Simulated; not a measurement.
Computed with DFT PBE, scalar-relativistic, plane waves, PAW. Settings: cutoff 420 eV, Γ-centred meshes spaced at most about 0.3 Å⁻¹, and about 0.25 Å⁻¹ or finer for metals (2π included), Gaussian smearing. Spin is collinear.

These are static total energies at zero pressure.

Two forms of BeNiO₃ were relaxed alike.

A. (parallel moments up to 0.3 μB)

```yaml
crystal:
  lattice:
    - [3.63194, 0.00000, 0.00000]
    - [0.00000, 3.63194, 0.00000]
    - [0.00000, 0.00000, 3.63194]
  atoms:
    - { symbol: Be, position: [0.50000, 0.50000, 0.50000] }
    - { symbol: Ni, position: [0.00000, 0.00000, 0.00000] }
    - { symbol: O, position: [0.00000, 0.00000, 0.50000] }
    - { symbol: O, position: [0.00000, 0.50000, 0.00000] }
    - { symbol: O, position: [0.50000, 0.00000, 0.00000] }
```

B. (parallel moments up to 1.6 μB)

```yaml
crystal:
  lattice:
    - [3.46243, 0.00000, 0.00000]
    - [0.00000, 3.46243, 0.00000]
    - [0.00000, 0.00000, 3.46243]
  atoms:
    - { symbol: Be, position: [0.50000, 0.50000, 0.50000] }
    - { symbol: Ni, position: [0.00000, 0.00000, 0.00000] }
    - { symbol: O, position: [0.00000, 0.50000, 0.50000] }
    - { symbol: O, position: [0.50000, 0.00000, 0.50000] }
    - { symbol: O, position: [0.50000, 0.50000, 0.00000] }
```

Question: Which would you expect to be lower, and how large is the difference?

Answer: B is lower, by 0.38 eV/atom. A has the cubic perovskite type, space group Pm-3m (No. 221), 9.6 Å³/atom and no gap on its mesh; B has the cubic perovskite type, space group Pm-3m (No. 221), 8.3 Å³/atom and no gap. Counting O atoms around Be and Ni (those within 1.25 times the shortest such distance or 1.15 times the sum of covalent radii; the shortest distance is added where it is long for a bond), A has Be 12 from 2.6 Å, Ni 6 and B has Be 6, Ni 12 from 2.4 Å. The denser one is the lower, and pressure would at first widen the difference. In A, around Be lie 12 O at 2.57 Å (long contacts); around Ni lie 6 O at 1.82 Å; around O lie 2 Ni at 1.82 Å, 4 Be at 2.57 Å and 8 O at 2.57 Å. In B, around Be lie 6 O at 1.73 Å; Ni is surrounded by 12 O at 2.45 Å; O is surrounded by 2 Be at 1.73 Å, 4 Ni at 2.45 Å and 8 O at 2.45 Å. Both come from invented guesses.

In such compounds of Ni a zero gap at this level may well be an artefact, since no Hubbard U is applied. Another magnetic order may lie lower. Cells relaxed within their symmetry can be saddle points.
